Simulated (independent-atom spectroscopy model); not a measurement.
# Microprobe k-ratios of K₂MnF₄

Material: K₂MnF₄, density 3.047 g/cm³ (from a DFT-relaxed cell). Simulated microprobe data: single-scattering Monte Carlo (8000 tracks, Dirac elastic cross sections, Joy-Luo stopping), k-ratios against notional pure-element standards, absorption on the way out, no fluorescence or Coster-Kronig feeding. H to Be give no line. Absorption of lines under 1 keV comes from tables that are poor there, so their k-ratios are uncertain by tens of per cent; lines near an edge of the matrix are ill-defined too.

Beam 10 keV at normal incidence, take-off angle 40°.

| line | mass share (%) | k-ratio | k / mass fraction | escaping fraction | mean depth (nm) |
| --- | --- | --- | --- | --- | --- |
| K Kα | 37.4 | 0.365 | 0.98 | 0.97 | 240 |
| Mn Kα | 26.3 | 0.229 | 0.87 | 0.99 | 160 |
| F Kα | 36.3 | 0.167 | 0.46 | 0.37 | 310 |

Run: 0.50 s of CPU time on 1 thread of Intel(R) Xeon(R) Processor @ 2.60GHz (shared host), peak memory 0.87 GiB. The time includes the standards where they had not yet been cached.
